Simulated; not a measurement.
In DFT-r²SCAN with PAW potentials, InGaP2 in the trigonal phase (R3m; In on 3a, Ga on 3a, P on 3a, P on 3a) relaxes to a = 4.014 Å, c = 19.762 Å. In has 4 nearest neighbours from 2.50 Å (tetrahedral); Ga has 4 nearest neighbours from 2.35 Å (tetrahedral); P on 3a has 4 nearest neighbours from 2.35 Å (tetrahedral); P on 3a has 4 nearest neighbours from 2.43 Å (tetrahedral). Against the elements it lies at -0.41 eV/atom, with no fitted shifts.

It is gapped at this level: 1.09 eV (direct). The valence maximum lies at Γ and the conduction minimum at Γ. The screened hybrid HSE06 puts the gap at 1.49 eV. Gap from r²SCAN with spin–orbit coupling: 1.05 eV. The electron mass is 0.094, 0.094, 0.15 mₑ (principal values).

An equation-of-state fit gives a bulk modulus of 75.1 GPa. The relaxed-ion elastic constants in GPa are C11 = 137, C12 = 45.2, C13 = 39.4, C14 = -12.1, C33 = 157, C44 = 38.1. The elastic constants imply a Debye temperature near 361 K. Without the LO–TO term the highest mode at Γ lies at 358 cm⁻¹. Bader charges are In +0.95, Ga +0.92, P -0.96 to -0.91 e.

The workflow started from a Materials Project entry (that database holds measured and hypothetical structures alike); the Crystallography Open Database copy checked does not list it. With In and Ga taken as one species the cell has the higher symmetry F-43m, so it may be an ordered model of a mixed-site phase. Its standing as an ambient phase is unchecked. The cell was relaxed with r²SCAN under the symmetry of its start; of distortions, only those at the zone centre were tested. The references are the lowest solids computed at this level, not always the standard phases. Spin–orbit coupling is left out wherever it is not named.

Potentials: the later of the program's two PAW sets.
